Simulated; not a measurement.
## BaTl and its competing phases

Computed with an electronic-structure code, DFT PBE, scalar-relativistic, plane waves, PAW. Settings: cutoff 420 eV, Γ-centred meshes spaced at most about 0.3 Å⁻¹, and about 0.25 Å⁻¹ or finer for metals (2π included), Gaussian smearing. No spin polarisation.

Energies over the elements count from the elements' standard structures at the same level, with no fitted energy shifts.

Temperature and zero-point effects are left out. Spin–orbit coupling, which can matter for Tl, is left out.

The competitors are the elements and 3 reference phases of this chemical system (from databases or known types: BaTl2, BaTl3, BaTl4), relaxed at the same level; other known phases may be missing.

The candidate was reached from: CeMg type (P-3m1).

```
Ba Tl
1.0
     4.54834    0.00000    0.00000
    -2.27417    3.93898    0.00000
     0.00000    0.00000   10.62582
Ba Tl
2 2
Direct
  0.33333 0.66667 0.18645
  0.66667 0.33333 0.81355
  0.66667 0.33333 0.41392
  0.33333 0.66667 0.58608
```

Task: Into what would it decompose?

Result: Its formation energy is -0.133 eV/atom. The lowest competing mixture at this composition is this:

```
phase         space group             source  share of atoms  ΔE_f (eV/atom)
   Ba                   -            element          0.2500         -0.0014
BaTl2  P6_3/mmc (No. 194)  Materials Project          0.7500          -0.402
```

The lowest database cell of Ba (-0.0014) lies slightly below the reference, hence the non-zero entry.

The mixture lies at -0.302 eV/atom, and the candidate lies 169 meV/atom above it. The candidate matches no cell in the subsets of the Crystallography Open Database and the Materials Project at hand. It is metastable at best. Whether it is a true minimum wasn't tested by phonons.
